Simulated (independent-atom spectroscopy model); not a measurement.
**Ion backscattering of Li₂MgMn₃O₈**

Material: Li₂MgMn₃O₈, density 3.795 g/cm³ (from a DFT-relaxed cell). Simulated ion backscattering from a thin film (Rutherford cross sections with L'Ecuyer screening, mean atomic weights, no energy loss or resonances); ideal resolution, and atoms about as light as the ion give no peak.

Input settings:

```yaml
task: "rbs"
elements: ["Li", "Mg", "Mn", "O"]
counts: [2, 1, 3, 8]
density: 3.795   # g/cm^3
ion: "He"
ion_energy: 1.5   # MeV
scattering_angle: 120   # deg
```

Conditions: 1.5 MeV ⁴He ions, scattering angle 120°.

```tsv
energy (keV)	assignment	relative intensity	kinematic factor	cross section (b/sr)
202	Li	0.60	0.1344	0.0228
695	O	25.6	0.4635	0.243
911	Mg	7.5	0.6070	0.571
1205	Mn	100.0	0.8033	2.53
```

Task: How do the shares of the listed intensity compare with the atomic fractions?

Result: Mn: 74.8 % of the intensity, 21.4 % of the atoms; O: 19.2 % of the intensity, 57.1 % of the atoms; Mg: 5.6 % of the intensity, 7.1 % of the atoms; Li: 0.4 % of the intensity, 14.3 % of the atoms. The Rutherford cross section grows roughly as Z².
